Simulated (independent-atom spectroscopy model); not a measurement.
X-ray reflectivity of La / InP

Calculated: specular X-ray reflectivity by Parratt recursion with Névot-Croce roughness and Henke factors; no beam divergence or background; θ is the grazing angle of incidence, not 2θ. Photon energy 8047.8 eV; layers from the top.

```tsv
layer	density (g/cm³)	thickness (nm)	roughness of its top (nm)
La	5.25	7.61	0.23
InP	4.81	substrate	0.34
```

| θ (°) | log₁₀ R |
| --- | --- |
| 0.1 | -0.05 |
| 0.15 | -0.08 |
| 0.2 | -0.13 |
| 0.25 | -0.21 |
| 0.3 | -0.53 |
| 0.35 | -1.12 |
| 0.4 | -1.41 |
| 0.45 | -1.64 |
| 0.5 | -1.85 |
| 0.55 | -2.06 |
| 0.6 | -2.26 |
| 0.65 | -2.47 |
| 0.7 | -2.66 |
| 0.75 | -2.82 |
| 0.8 | -2.95 |
| 0.85 | -3.04 |
| 0.9 | -3.11 |
| 0.95 | -3.17 |
| 1 | -3.24 |
| 1.05 | -3.33 |
| 1.1 | -3.42 |
| 1.15 | -3.54 |
| 1.2 | -3.65 |
| 1.25 | -3.77 |
| 1.3 | -3.87 |
| 1.35 | -3.95 |
| 1.4 | -4.00 |
| 1.45 | -4.03 |
| 1.5 | -4.07 |
| 1.55 | -4.10 |
| 1.6 | -4.15 |
| 1.65 | -4.22 |
| 1.7 | -4.30 |
| 1.75 | -4.39 |
| 1.8 | -4.48 |
| 1.85 | -4.56 |
| 1.9 | -4.63 |
| 1.95 | -4.67 |
| 2 | -4.70 |
| 2.05 | -4.72 |
| 2.1 | -4.75 |
| 2.15 | -4.78 |
| 2.2 | -4.83 |
| 2.25 | -4.89 |
| 2.3 | -4.96 |
| 2.35 | -5.04 |
| 2.4 | -5.11 |
| 2.45 | -5.17 |
| 2.5 | -5.22 |
| 2.55 | -5.25 |

The reflectivity stays below one half from 0.3° on. Away from its ends the grid shows no minima deeper than 0.02 in log₁₀ R, and log₁₀ R is -5.3 at 2.55°.
